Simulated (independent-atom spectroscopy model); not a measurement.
Calculated for a thin film: kinematic factor at the mean atomic weight, Rutherford cross section in the laboratory frame with L'Ecuyer screening, area = atoms × cross section. Energy loss, isotope splitting and nuclear resonances are left out, resolution is ideal, and atoms about as light as the ion give no peak. Conditions: 2.3 MeV ⁴He ions, scattering angle 165°.

Q: Which composition gives this spectrum?

| energy (keV) | relative intensity |
| --- | --- |
| 1795 | 21.9 |
| 2071 | 100.0 |

In this model the signal per atom, relative to the largest, is 0.219 for the peak at 1795, 1.00 for the peak at 2071.

A. SmCu
B. SmCu₆
C. SmCu₂
D. SmCu₅

A: A. Assignments: 1795 Cu, 2071 Sm. Intensity over signal per atom gives Cu 21.9/0.219 ≈ 100, Sm 100.0/1.00 ≈ 100, in the ratio 1 : 1.
